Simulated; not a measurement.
TiGe (rock salt, Fm-3m) under volume change, the unnamed program at the HSE06 level (PAW), scaled uniformly.

```
V (Å³/atom)  E − E(relaxed) (meV/atom)  P (GPa)
-----------  -------------------------  -------
15.617                            59.8    13.50
16.132                            25.1     8.23
16.647                             6.0     3.80
17.162                             0.0    -0.02
17.677                             5.6    -3.37
18.192                            21.1    -6.27
18.707                            45.4    -8.76
```

Question: What does a third-order Birch–Murnaghan fit give for V₀, B₀ and B′?

Answer: V₀ = 17.15 Å³/atom, B₀ = 120 GPa, B′ = 3.9.

A made-up cell: these elements were put on the sites of a structure type; neither database checked (COD, Materials Project) lists it. Its standing as an ambient phase is unchecked. The HSE06 relaxation kept the symmetry of its start; whether a distortion lowers the energy is not shown. The run is not spin-polarised. The hybrid run found no gap, on a coarse k-mesh.

Potentials: the later of the program's two PAW sets.
